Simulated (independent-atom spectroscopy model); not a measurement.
Electron backscattering and penetration of Mg₂MnCr₃S₈

Material: Mg₂MnCr₃S₈, density 3.189 g/cm³ (from a DFT-relaxed cell). Simulated by single-scattering Monte Carlo in a thick homogeneous target (6000 tracks per energy, so values carry statistical noise): Dirac partial-wave elastic cross sections of free atoms and continuous slowing down by the Joy-Luo formula, without straggling or secondary electrons. Tracks are followed down to 3 % of the beam energy or 100 eV, whichever is larger.

Beam tilt 70° from the normal.

| beam (keV) | backscatter coefficient | mean exit energy / beam energy | depth holding 99 % of tracks (nm) | median deposition depth (nm) | radius holding 90 % of exits (nm) |
| --- | --- | --- | --- | --- | --- |
| 5 | 0.53 | 0.77 | 230 | 55 | 160 |
| 7 | 0.54 | 0.78 | 400 | 95 | 270 |
| 15 | 0.52 | 0.79 | 1500 | 370 | 990 |

Run: 0.64 s of CPU time on 1 thread of Intel(R) Xeon(R) Processor @ 2.60GHz (shared host), peak memory 0.87 GiB.
